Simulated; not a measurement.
Given:

TaTe:
```xyz
4
Lattice="1.8126 -5.0871 0.0000 1.8126 5.0871 0.0000 0.0000 0.0000 4.7485" Properties=species:S:1:pos:R:3 pbc="T T T"
Te     1.8126    -1.3949     1.1871
Ta     1.8126    -4.2962     1.1871
Te     1.8126     1.3949     3.5614
Ta     1.8126     4.2962     3.5614
```

This is the PBE-relaxed structure.

Q: All from plane-wave PAW PBE, unless another level is named. Give the electronic character.

A: metallic (no gap).

Q: Predict the formation energy from the elements (no fitted shifts).

A: 109 meV/atom.

Q: Give the density of states at the Fermi level.

A: 0.83 states/eV per atom (mean over ±0.08 eV).

Space group Cmcm. The start of the workflow was typed in or built on a structure type; neither database checked (COD, Materials Project) lists it. Whether it is the stable phase at ambient conditions was not checked. Symmetry was held in the PBE relaxation; whether a distortion lowers the energy is not shown. No spin polarisation was allowed. The references are the lowest solids computed at this level, not always the standard phases. Scalar-relativistic: spin–orbit coupling is off unless named, which matters more the heavier the elements.

Potentials: the earlier of the program's two PAW sets.
